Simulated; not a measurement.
HfSiO₄:
```
CELL_PARAMETERS angstrom
     -3.29168     3.29168     2.98348
      3.29168    -3.29168     2.98348
      3.29168     3.29168    -2.98348
ATOMIC_POSITIONS crystal
  Hf 0.00000 0.00000 0.00000
  Hf 0.75000 0.25000 0.50000
  Si 0.25000 0.75000 0.50000
  Si 0.50000 0.50000 0.00000
  O  0.13331 0.31810 0.81522
  O  0.06810 0.75288 0.68478
  O  0.50288 0.31810 0.18478
  O  0.06810 0.38331 0.31522
  O  0.61669 0.93190 0.68478
  O  0.68190 0.86669 0.18478
  O  0.24712 0.93190 0.31522
  O  0.68190 0.49712 0.81522
```

Relaxed with PBEsol. Independent-particle spectrum: no excitons, no local fields, no scissors shift; 0.1 eV broadening; ε₁ of the summed bands alone.

### Question
Tabulate the dielectric function from DFT-PBEsol with PAW potentials.

### Answer


| E (eV) | ε₁ xx | ε₂ xx | ε₁ zz | ε₂ zz |
|---|---|---|---|---|
| 0.0 | 3.85 | 0.00 | 4.14 | 0.00 |
| 0.5 | 3.86 | 0.00 | 4.16 | 0.00 |
| 1.0 | 3.88 | 0.00 | 4.18 | 0.00 |
| 1.5 | 3.93 | 0.00 | 4.23 | 0.00 |
| 2.0 | 4.00 | 0.00 | 4.30 | 0.00 |
| 2.5 | 4.09 | 0.00 | 4.40 | 0.00 |
| 3.0 | 4.21 | 0.00 | 4.53 | 0.00 |
| 3.5 | 4.38 | 0.00 | 4.70 | 0.00 |
| 4.0 | 4.61 | 0.00 | 4.93 | 0.00 |
| 4.5 | 4.95 | 0.00 | 5.25 | 0.00 |
| 5.0 | 5.50 | 0.00 | 5.74 | 0.00 |
| 5.5 | 6.79 | 0.00 | 6.62 | 0.00 |
| 6.0 | 7.34 | 5.17 | 8.18 | 1.90 |
| 6.5 | 4.20 | 4.07 | 7.98 | 2.60 |
| 7.0 | 5.41 | 2.78 | 8.63 | 5.16 |
| 7.5 | 5.83 | 4.41 | 5.18 | 5.09 |
| 8.0 | 3.75 | 4.73 | 6.62 | 5.84 |
| 8.5 | 1.64 | 5.33 | 1.46 | 8.29 |
| 9.0 | 2.92 | 3.47 | 0.56 | 6.72 |
| 9.5 | 2.49 | 4.84 | 0.07 | 4.39 |
| 10.0 | 1.29 | 4.38 | 0.30 | 4.76 |
| 10.5 | 1.09 | 3.70 | 0.88 | 3.60 |
| 11.0 | 0.49 | 3.20 | 1.03 | 3.60 |
| 11.5 | 1.46 | 2.67 | -0.02 | 3.82 |
| 12.0 | 1.60 | 3.30 | 0.01 | 3.12 |

### Question
From ε at 6.0 eV (xx: 7.34 + 5.17i), find n, k, the normal reflectivity and the absorption coefficient.

### Answer
n = 2.86, k = 0.905, R = 27 %, α = 2kE/ħc = 550000 cm⁻¹.

With all bands, ε∞ without local fields is 4.07 (xx = yy), 4.34 (zz). DFPT, with local fields, gives 3.92 (xx = yy), 4.16 (zz).

Space group I4_1/amd. The cell was relaxed with PBEsol under the symmetry of its start. The run is not spin-polarised. Scalar-relativistic: spin–orbit coupling is off unless named, which matters more the heavier the elements.

Potentials: the earlier of the program's two PAW sets. The files were generated under PBE; for other functionals the program regenerates the frozen cores, and for LDA and PBEsol the local potential too.
